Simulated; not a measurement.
K2PdBr4 in space group P4/mmm (No. 123; K on 2e, Pd on 1a, Br on 4j), PBEsol in a plane-wave PAW code. The conduction-band minimum lies at M, with 1 equivalent valley. Second derivatives d²E/dk² of the lowest band at one valley (eV·Å²), along Cartesian directions:

| direction | d²E/dk² |
|---|---|
| [100] | 14.75 |
| [010] | 14.75 |
| [001] | 1.403 |
| [110] | 14.75 |
| [101] | 8.080 |
| [011] | 8.080 |

Question: Find the principal effective masses, the density-of-states mass and the conductivity mass.

Answer: Off-diagonal terms follow from H_xy = H[110] − (H_xx + H_yy)/2, and m*/mₑ = 7.620 eV·Å² over each eigenvalue: 0.52, 0.52, 5.4. One valley's DOS mass (m₁m₂m₃)^(1/3) = 1.1, conductivity mass 3/(Σ 1/mᵢ) = 0.74 mₑ.

Question: What effective density of states Nc follows at 300 K for parabolic valleys?

Answer: Nc = 2.509e19 × 1 × (1.1)^(3/2) ≈ 2.9e19 cm⁻³.

The workflow started from a Materials Project entry (that database holds measured and hypothetical structures alike); the Crystallography Open Database files this formula in space group No. 123, but the cells were not matched. Whether it is the stable phase at ambient conditions was not checked. The cell was relaxed with PBEsol under the symmetry of its start; its stability against distortions is not shown here. No spin polarisation was allowed. Spin–orbit coupling is left out wherever it is not named.

Potentials: the later of the program's two PAW sets.

Edges and masses are those of Kohn–Sham bands, whose gap is no quasiparticle gap.
